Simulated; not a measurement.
Li₂Se (anti-fluorite, Fm-3m) at seven volumes, DFT-PBE with PAW potentials, scaled uniformly. One row is withheld.

```
V (Å³/atom)  P (GPa)  gap on the k-mesh (eV)
-----------  -------  ----------------------
16.431          3.82                    2.89
16.973          2.35                    2.93
17.514             ?                       ?
18.056          0.00                    2.98
18.598         -0.94                    3.00
19.139         -1.75                    3.02
19.681         -2.46                    3.03
```

Fit the shown pressures and predict the withheld one.

P = (3/2)B₀(x^(7/2) − x^(5/2))[1 + (3/4)(B′ − 4)(x − 1)] with x = (V₀/V)^(2/3). Least squares on the six rows gives V₀ = 18.056 Å³/atom, B₀ = 33.7 GPa, B′ = 3.88. At V = 17.514, x = 1.0205 and P = 1.09 GPa. The run itself gave 1.09 GPa.

Do the same for the gap.

A parabola in y = ln(V/V₀) gives E_g = 2.98 + (0.8)y + (-2)y² eV; at y = -0.0305 that is 2.96 eV. The run gave 2.96 eV.

The cell was relaxed with PBE under the symmetry of its start. Scalar-relativistic: spin–orbit coupling is off unless named, which matters more the heavier the elements.

Potentials: the later of the program's two PAW sets.
